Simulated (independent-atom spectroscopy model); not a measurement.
k-ratios are calculated against notional pure-element standards by Monte Carlo with 8000 tracks; absorption is included, secondary fluorescence is not, and H to Be give no line.

Q: At 25 keV and take-off angle 52.5° a compound of density 8.059 g/cm³ gives the k-ratios Sm Lα 0.793, Rh Lα 0.144. It holds only these elements. What is its simplest formula?

A: The composition follows by iterating the matrix correction: Sm₃Rh, with mass fractions Sm 81.4 %, Rh 18.6 %. The matrix corrections, mass fraction over k-ratio, are Sm 1.03, Rh 1.29; the escaping fractions of the generated X-rays are Sm 0.88, Rh 0.55.

Run: 1.2 s of CPU time on 1 thread of Intel(R) Xeon(R) Processor @ 2.60GHz (shared host), peak memory 0.87 GiB. The time includes the standards where they had not yet been cached.
